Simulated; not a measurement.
Ag2S:
```
Ag2S
1.0
    2.32178    -3.38213     0.00000
    2.32178     3.38213     0.00000
    0.00000     0.00000     6.97634
Ag S
4 2
Direct
  0.49997   0.50003   0.54166
  0.50003   0.49997   0.04166
  0.87686   0.12314   0.29171
  0.12314   0.87686   0.79171
  0.26080   0.73920   0.29163
  0.73920   0.26080   0.79163
```

Cartesian axes are those of the cell as given.

Problem. Give the high-frequency dielectric tensor and the Born effective charge tensors of the independent atoms from DFPT, the unnamed program at the LDA level (PAW).

Solution. 
ε∞:
```
13.6  0.00  0.00
0.00  11.9  0.00
0.00  0.00  10.3
```
Z* of atom 1 (Ag), rows: field, columns: displacement, in e:
```
 0.80   0.00   0.00
 0.00   0.86   0.02
 0.00  -0.21   1.04
```
Z* of atom 3 (Ag), rows: field, columns: displacement, in e:
```
1.33  0.00  0.00
0.00  0.97  0.00
0.00  0.00  0.60
```
Z* of atom 5 (S), rows: field, columns: displacement, in e:
```
-2.13   0.00   0.00
 0.00  -1.83   0.00
 0.00   0.00  -1.65
```

Space group Cmc2₁, very nearly Cmcm. The first step of the workflow began from a Materials Project structure, measured or hypothetical; the Crystallography Open Database copy checked does not list it. COD files the formula under space group No. 4, 14, so this cell is another polymorph or a model. Whether it is the stable phase at ambient conditions was not checked. The LDA relaxation kept the symmetry of its start; of distortions, only those at the zone centre were tested. The run is not spin-polarised. Scalar-relativistic: spin–orbit coupling is off unless named, which matters more the heavier the elements.

Potentials: the later of the program's two PAW sets.
